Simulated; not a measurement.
A short materials screen. Relaxing one composition in several structure types shows which are competitive, which pressure would favour, and how volume and gap change with structure.

The reference row is TiSi2, Cmcm oS12. The reference is the lowest phase computed, which need not be the stable form in nature.

Computed with a plane-wave PAW program. energy: PBE, total energy at 0 K with the change to a 700 eV cutoff added (comparable within one formula alone); volume per atom: PBE, relaxed cell; gap: PBE; bulk modulus: PBE, equation-of-state fit.

Model phases, started by placing the elements on a structure type or from a typed cell, with no claim that they are known: TiSi2, AlB2 type, P6/mmm; TiSi2, fluorite; TiSi2, Al2Cu type, P4/mmm. The last is named after its starting type only: its cell has the higher symmetry P4/mmm, with square Si nets, and not the I4/mcm structure of Al2Cu itself. Of the phases: C49 TiSi2 (the Cmcm reference) is the metastable form in films. No gap (0.00) means none at this level, which can close a small real gap. Spin–orbit coupling is left out unless named.

Definitions used: ΔE = E − E_ref; ΔV = V − V_ref; temperature scale ΔE/k_B = 11.605 K/meV × ΔE.

```csv
crystal,E (eV/atom),V (Å³/atom),gap (eV),B₀ (GPa),ΔE (meV/atom),ΔV (Å³/atom),ΔE/k_B (K)
"TiSi2, AlB2 type, P6/mmm",−1257.349,14.15,0.00,130,203.5,−0.20,2400
"TiSi2, fluorite",−1256.949,17.54,0.00,87.5,713.0,3.19,8300
"TiSi2, Cmcm oS12, reference",−1257.662,14.35,0.00,126,0.0,0.00,0
"TiSi2, Al2Cu type, P4/mmm",−1257.246,17.35,0.00,93.3,416.0,3.00,4800
```

**Question.** Check the column «ΔE (meV/atom)» against the rules: one row is wrong, and what depends on it inherits the slip. Find and correct it.

**Answer.** The row of TiSi2, AlB2 type, P6/mmm shows 203.5. From its own inputs, ΔE = 1000 × (−1257.349 − (−1257.662)) = 313.0 meV/atom. Carried on: ΔE/k_B: 11.605 × 313.0 = 3600 K. The other rows agree with the rules.

With the correction: In order of ΔE, lowest first: TiSi2, Cmcm oS12 (0.0 ± 5.0), TiSi2, AlB2 type, P6/mmm (313.0 ± 5.0), TiSi2, Al2Cu type, P4/mmm (416.0 ± 5.0), TiSi2, fluorite (713.0 ± 5.0). The ± follows from allowances picked for this note (energy 0.004 eV/atom, 3 meV/atom on the figure itself), carried to first order and added in quadrature, each row's own inputs moving alone; ≈ joins neighbours closer than their two ± added in quadrature.

Vibrational free energy is left out, and phases that were not computed could lie lower. Rows are a sample of the computed phases of this formula. Limits of the draw: a spread of over 30 meV/atom, none over 0.9 eV/atom above the reference, within 8 meV/atom of the lowest or within 3 meV/atom of a neighbour. As a rule kept out of such tables: 4f compounds, open-shell compounds run without a Hubbard term, cells found unstable in the tests at hand, cells close to a higher symmetry, and runs set to a pressure or over 12 % in volume from the crystal's fullest run.
